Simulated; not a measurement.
An ordered 4-atom cell of Mg₂TeS on the zincblende lattice (P-4m2), relaxed with r2SCAN: 7 runs, each a construction of maximally localised Wannier functions. Space group P-4m2 (No. 115), tetragonal; a = 4.300 Å, c = 6.008 Å in the conventional setting, 27.77 Å³ an atom. S has 4 Mg at 2.51 Å; Mg has 2 S at 2.51 Å and 2 Te at 2.75 Å; Te has 4 Mg at 2.75 Å. Computed, not measured; no magnetism was allowed, and whether the structure is a known phase isn't checked.

```
CELL_PARAMETERS angstrom
4.29968 0.00000 0.00000
0.00000 4.29968 0.00000
0.00000 0.00000 6.00792
ATOMIC_POSITIONS crystal
S 0.00000 0.00000 0.00000
Mg 0.00000 0.50000 0.78554
Te 0.50000 0.50000 0.50000
Mg 0.50000 0.00000 0.21446
```

Windows count from the top of the filled bands; a dash means that no such window was set (without an outer window there is no disentanglement). Rows marked drawn have settings drawn at random (some not listed).

| functional | SCF mesh | trial orbitals | functions | mesh | window (eV) | frozen (eV) | settings | Ω total (Å²) | Ω invariant (Å²) | largest spread (Å²) | least projectability |
| --- | --- | --- | --- | --- | --- | --- | --- | --- | --- | --- | --- |
| PBE | 6×6×4 | S s, S p, Te s, Te p | 8 | 4×4×4 | – | – | chosen | 13.40 | 11.59 | 1.94 | 0.93 |
| PBE | 6×6×4 | S s, S p, Te s, Te p | 8 | 4×4×2 | – | – | chosen | 12.94 | 11.08 | 1.87 | 0.93 |
| PBE | 6×6×4 | S s, S p, Te s, Te p | 8 | 6×6×4 | – | – | chosen | 13.84 | 12.04 | 2.02 | 0.93 |
| PBE | 6×6×4 | S p, Te p | 6 | 4×4×4 | – | – | drawn | 14.17 | 13.98 | 2.93 | 0.87 |
| r2SCAN | 6×6×4 | S s, S p, Te s, Te p | 8 | 4×4×4 | – | – | chosen | 13.05 | 11.19 | 1.89 | 0.94 |
| r2SCAN | 6×6×4 | S p, Te p | 6 | 4×4×4 | – | – | chosen | 13.77 | 13.62 | 2.83 | 0.89 |
| HSE06 | 4×4×4 | S s, S p, Te s, Te p | 8 | 4×4×4 | – | – | chosen | 13.00 | 11.19 | 1.89 | 0.94 |

For S s, S p, Te s, Te p with PBE the spread goes 12.94 Å² (4×4×2), 13.40 Å² (4×4×4), 13.84 Å² (6×6×4): finite differences on a coarse mesh understate it.

Spin-orbit coupling is left out, which matters wherever the heavy atoms make up the band edges.

Cost: 7 timed runs behind this (inputs of 4 atoms) needed 3 to 82 s of wall time each (median 3.9 s), on 4 threads of Intel Xeon 6975P-C (Granite Rapids). Launch command: `dft run input.yaml --threads 4 --pin off --max-ram 3686MiB --backend cpu --events-out ev --progress --plain --runs-dir out`. The hosts were shared, so the times are rough. The program was a development build.
